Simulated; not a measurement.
An input:

Input:
```yaml
crystal:
  lattice:
    - [8.5135549904, 4.3603871879, 0.0]
    - [-8.5135549904, 4.3603871879, 0.0]
    - [-1.0819903199, 0.0, 4.1602864208]
  atoms:
    - { symbol: Y, position: [0.7994392103, 0.2005607897, 0.299686163] }
    - { symbol: Y, position: [0.2005607897, 0.7994392103, 0.700313837] }
    - { symbol: Y, position: [0.7589956804, 0.7589956804, 0.5] }
    - { symbol: Y, position: [0.2410043196, 0.2410043196, 0.5] }
    - { symbol: Ge, position: [0.9263804659, 0.0736195341, 0.926851997] }
    - { symbol: Ge, position: [0.0736195341, 0.9263804659, 0.073148003] }
    - { symbol: Ge, position: [0.450564088, 0.8493734048, 0.3010166868] }
    - { symbol: Ge, position: [0.549435912, 0.1506265952, 0.6989833132] }
    - { symbol: Ge, position: [0.8493734048, 0.450564088, 0.6989833132] }
    - { symbol: Ge, position: [0.1506265952, 0.549435912, 0.3010166868] }
    - { symbol: Ge, position: [0.5733659943, 0.4266340057, 0.0729889534] }
    - { symbol: Ge, position: [0.4266340057, 0.5733659943, 0.9270110466] }
    - { symbol: Pd, position: [0.3992018062, 0.1037287962, 0.1474227697] }
    - { symbol: Pd, position: [0.6007981938, 0.8962712038, 0.8525772303] }
    - { symbol: Pd, position: [0.1037287962, 0.3992018062, 0.8525772303] }
    - { symbol: Pd, position: [0.8962712038, 0.6007981938, 0.1474227697] }
kpoints:
  mp_grid: { grid: [6, 6, 10] }
hamiltonian:
  xc: r2scan
  pseudopotentials: { kind: paw }
scf:
  occupations: { method: gaussian, width: 0.05 }
relax:
  f_tol: 0.01
  max_steps: 60
  cell: { stress_tol: 0.015 }
output: { eigenvalues: true }
```

Question: How many symmetry operations and irreducible k-points will the run report?

Answer: 4 operations, 110 of 360 k-points.

Question: With a cutoff of 500 eV, how many plane waves at Γ?

Answer: 7871.

It took roughly 90 core-minutes on shared server cores.

Space group Immm. The workflow started from a Materials Project entry (that database holds measured and hypothetical structures alike); the Crystallography Open Database copy checked does not list it. Whether it is the stable phase at ambient conditions was not checked. Symmetry was held in the r²SCAN relaxation; its stability against distortions is not shown here. No spin polarisation was allowed. Point labels and valley counts follow the cell and symmetry of the run, lower than the named group.

Potentials: the later of the program's two PAW sets.

The program is a plane-wave DFT code.
